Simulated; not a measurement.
A plane-wave DFT run (scalar-relativistic PAW potentials unless the input names others): input and command.

```yaml
crystal:
  lattice:
    - [3.1522155482, 0.0, 0.0]
    - [-1.5761077741, 2.7298987429, 0.0]
    - [0.0, 0.0, 6.5435066223]
  atoms:
    - { symbol: Zn, position: [0.3333333333, 0.6666666667, 0.2074169393] }
    - { symbol: Zn, position: [0.6666666667, 0.3333333333, 0.7925830607] }
    - { symbol: O, position: [0.0, 0.0, 0.0], spin: 0.62 }
    - { symbol: O, position: [0.3333333333, 0.6666666667, 0.6819339208], spin: 0.62 }
    - { symbol: O, position: [0.6666666667, 0.3333333333, 0.3180660792], spin: 0.62 }
basis:
  ecutwfc: 420
kpoints:
  mp_grid: { grid: [12, 12, 6] }
hamiltonian:
  xc: pbe
scf:
  max_iter: 60
output:
  forces: true
  eigenvalues: true
  stress: true
magnetization:
  spin_polarized: true
```

```bash
dft run input.yaml --threads 1 --pin off --max-ram 2560MiB --backend cpu --events-out ev --progress --plain --runs-dir out
```

What is wrong with this input?

The program refuses it, because of no occupation method (scf.occupations: {"method": "gaussian", "width": 0.1} → not typed). With the sound run's settings it is accepted.

Abridged log:
```
Error: YAML parse error: `scf.occupations.method` is required: fixed only where the cell keeps a band gap throughout the run, explicit beside scf.occupations.values (under evaluate: without them), else a smearing such as fermi_dirac (scf.occupations.width is optional; its entry in the input reference gives the default)
```